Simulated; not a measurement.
CsPbCl₃ in space group Amm2 (No. 38; Pearson symbol oS20) at seven volumes, PBEsol (plane waves, PAW), shape and atoms relaxed at each. One row is withheld.

```
V (Å³/atom)  P (GPa)
-----------  -------
31.351          2.58
32.384          1.60
33.418          0.73
34.451          0.00
35.485             ?
36.518         -1.10
37.552         -1.50
```

Q: Fit the shown pressures and predict the withheld one.

A: Third-order Birch–Murnaghan: P = (3/2)B₀(x^(7/2) − x^(5/2))[1 + (3/4)(B′ − 4)(x − 1)] with x = (V₀/V)^(2/3). Least squares on the six rows gives V₀ = 34.472 Å³/atom, B₀ = 21.71 GPa, B′ = 4.83. At V = 35.485, x = 0.9809 and P = -0.59 GPa. The run itself gave -0.60 GPa.

The workflow started from a Materials Project entry (that database holds measured and hypothetical structures alike); the Crystallography Open Database copy checked does not list it. COD files the formula under space group No. 221. Its standing as an ambient phase is unchecked. Symmetry was held in the PBEsol relaxation; whether a distortion lowers the energy is not shown. Spin–orbit coupling is left out wherever it is not named.

Potentials: the later of the program's two PAW sets.
